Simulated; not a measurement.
The relaxed structure here is a generated cell of InP: the first start was made by placing the elements on the sites of a structure type, and the end was not matched to a known phase here, so it may be hypothetical. Known forms of InP include space group No. 216.

The end point of a relaxation of InP. Level of theory: PBE (plane waves to 420 eV, PAW, scalar-relativistic).

```xyz
4
Lattice="7.8035 0.0000 0.0000 0.0000 3.9018 0.0000 0.0000 0.0000 2.8633" Properties=species:S:1:pos:R:3 pbc="T T T"
In     3.9017     0.0000     0.0000
In     0.0000     0.0000     0.0000
P      5.8526     1.9509     0.0018
P      1.9509     1.9509     2.8615
```

Q: Determine the symmetry and give the standard cell with its independent sites.

A: Space group P4/mmm (No. 123); a = 3.9018 Å, b = 3.9018 Å, c = 2.8633 Å, α = 90.00°, β = 90.00°, γ = 90.00°

```json
[
 {"atom": "In", "site": "1a", "symmetry": "4/mmm", "x": "0.0000", "y": "0.0000", "z": "0.0000"},
 {"atom": "P", "site": "1c", "symmetry": "4/mmm", "x": "0.5000", "y": "0.5000", "z": "0.0000"}
]
```

Q: Give the shortest distances between elements (the closest pairs, up to four, under 3.6 Å).

A: In–P 2.76 Å; In–In 2.86 Å; P–P 2.86 Å.

The volume per atom is 21.79 Å³. The band gap comes out as no gap (metallic) and the density of states at the Fermi level is about 0.35 states/eV/atom (0.05 eV Fermi–Dirac broadening, 6×12×16 k-mesh).

No spin polarisation in the result.

The run could not lose the symmetry of its start: the end is stationary, and may be a saddle point rather than a minimum.

It was reached from a disturbed copy of a Pm-3m (No. 221) cell (CsCl type), against which it lies -0.12 eV/atom.
